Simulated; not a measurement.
The start is a relaxed ZrN cell, doubled along one cell vector, shaken by Gaussian noise of σ = 0.08 Å a coordinate. The structure is fully relaxed (lattice and positions, P = 0) with PBE (plane waves to 420 eV, PAW, scalar-relativistic). The first steps use a coarse 9×9×5 k-mesh.

Initial structure:
```
ZrN
1.0
    0.00000     2.29761     2.29761
    2.29761     0.00000     2.29761
    4.59523     4.59523     0.00000
Zr N
2 2
Direct
  0.01375   0.97772   0.01588
  0.98658   0.01825   0.49027
  0.47935   0.46537   0.26817
  0.53765   0.51296   0.74909
```

```yaml
initial_pressure: "+3 GPa (positive: the cell is compressed)"
energy_released: 0.07 eV/atom
relative_to_the_parent: It relaxes back to the parent, Fm-3m (No. 225)
Shortest distances (start → end): "The closest pairs of elements (up to four, under 3.6 Å), start → end: N–Zr 2.16 → 2.30 Å; N–N 3.10 → 3.25 Å; Zr–Zr 3.10 → 3.25 Å"
band_gap_at_the_end: zero (metallic)
optimiser_moves: 6
```

It ends as:

```cif
data_N4Zr4
_chemical_formula_sum 'Zr4 N4'
_space_group_name_H-M_alt 'Fm-3m'
_space_group_IT_number 225
_space_group_name_Hall '-F 4 2 3'
_cell_length_a 4.59519
_cell_length_b 4.59519
_cell_length_c 4.59519
_cell_angle_alpha 90.000
_cell_angle_beta 90.000
_cell_angle_gamma 90.000
loop_
_atom_site_label
_atom_site_type_symbol
_atom_site_symmetry_multiplicity
_atom_site_Wyckoff_symbol
_atom_site_fract_x
_atom_site_fract_y
_atom_site_fract_z
_atom_site_occupancy
Zr1 Zr 4 b 0.50000 0.50000 0.50000 1
N1 N 4 a 0.00000 0.00000 0.00000 1
```
(The calculation used a cell of 2 atoms; values per cell refer to that cell.)

Final values are on a 17×17×17 k-mesh of the relaxed cell. No spin polarisation in the result. The relaxed primitive cell holds an odd number of electrons. A magnetic state may lie lower.
